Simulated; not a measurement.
hypothetical Ru (diamond)

```yaml
crystal:
  lattice:
    - [0.00000, 2.72728, 2.72728]
    - [2.72728, 0.00000, 2.72728]
    - [2.72728, 2.72728, 0.00000]
  atoms:
    - { symbol: Ru, position: [0.75000, 0.75000, 0.75000] }
    - { symbol: Ru, position: [0.50000, 0.50000, 0.50000] }
```

The relaxed cell is deformed in two ways at once: its volume V is scaled, and at that volume it is stretched along z (the c axis of the conventional cell) so that c/a changes. Fractional atomic positions are held.

Level of theory: PBE (plane waves to 420 eV, PAW, scalar-relativistic). k mesh 15×15×15 (Γ-centred), Fermi-Dirac smearing 0.05 eV. Energies are smeared free energies. With partly filled bands, the response to shear is sensitive to the k mesh, so small differences along c/a are uncertain. Ru is run without spin polarisation. Ru was placed on the diamond prototype; in this space group it isn't among the measured cells at hand, so it is a hypothetical phase, unless it forms under other conditions; the measured ambient cells at hand have space group No. 194. Ru was relaxed with its symmetry unable to fall. ΔE is measured from the relaxed starting cell.

Task: What ΔE (kJ/mol of atoms) does the calculation give at all points of the grid V/V₀ = 0.960, 0.980, 1.000, 1.020, 1.040 by (c/a)/(c/a)₀ = 0.920, 0.960, 1.000, 1.040, 1.080?

Result: ΔE (kJ/mol of atoms), with V/V₀ across and (c/a)/(c/a)₀ down:

```tsv
(c/a)/(c/a)₀ \ V/V₀	0.960	0.980	1.000	1.020	1.040
0.920	1.8	0.7	0.5	1.0	2.2
0.960	1.8	0.5	0.1	0.6	1.7
1.000	1.7	0.4	0.0	0.4	1.5
1.040	1.8	0.5	0.1	0.6	1.7
1.080	1.9	0.7	0.5	1.0	2.2
```

(A scan under strain: stresses follow from slopes of the energy per volume, elastic moduli from its curvatures.)
